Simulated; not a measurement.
What DFT gives for Pa

```xyz
1
Lattice="0.0000 2.3169 2.3169 2.3169 0.0000 2.3169 2.3169 2.3169 0.0000" Properties=species:S:1:pos:R:3 pbc="T T T"
Pa    0.0000    0.0000    0.0000
```

Single point with r2SCAN, spin-orbit coupling. Cutoff 500 eV, PAW datasets, 12×12×12 Γ-centred k mesh, fermi-dirac filling (width 0.1 eV).

The state carries no moments; the state need not be the lowest.

(1) What happens at the Fermi level?

(2) What does the stress say?

Origin: a known structure type with other elements, at an estimated volume, so it need not be a known compound. Caveats: started without moments under time reversal, so no moment could form.

Run time, from a saved density: 24 s on 2 threads of Intel(R) Xeon(R) Platinum 8488C (Sapphire Rapids), with other jobs on the host, peak memory 0.6 GiB. The time holds forces, stress, Bader, DOS, bands, ELF.

## Answers

(1) It is a metal, with about 1.3 states/eV a cell as the mean within 0.25 eV of the Fermi level, mostly Pa f (72 %) and Pa d (20 %).

(2) The pressure is 2.2 GPa (compression positive), so with the atoms held at these fractions the cell would first expand.
